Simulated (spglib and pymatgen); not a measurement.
# TaRu structure problem

An unreduced description of a crystal follows.

```
CELL_PARAMETERS angstrom
      2.28650     0.75742     2.07443
      1.66306     1.37406    -2.33478
     -3.11604     1.39060     2.92687
ATOMIC_POSITIONS crystal
  Ru 0.91158 0.58271 0.35365
  Ta 0.41158 0.58271 0.85365
```

Reduce this cell to its standard setting and name the space group.

Cubic, point group m-3m, Pearson symbol cP2, CsCl type structure; the primitive cell holds 2 atoms. Sites, in one of the equivalent choices of origin:

Space group Pm-3m (No. 221); a = b = c = 3.179 Å, α = β = γ = 90.00°

```json
[
 {"atom": "Ta", "site": "1b", "symmetry": "m-3m", "x": "0.5000", "y": "0.5000", "z": "0.5000"},
 {"atom": "Ru", "site": "1a", "symmetry": "m-3m", "x": "0.0000", "y": "0.0000", "z": "0.0000"}
]
```

Structure: Materials Project mp-12110, relaxed with DFT. Analysis: spglib and pymatgen, 0.01 Å.
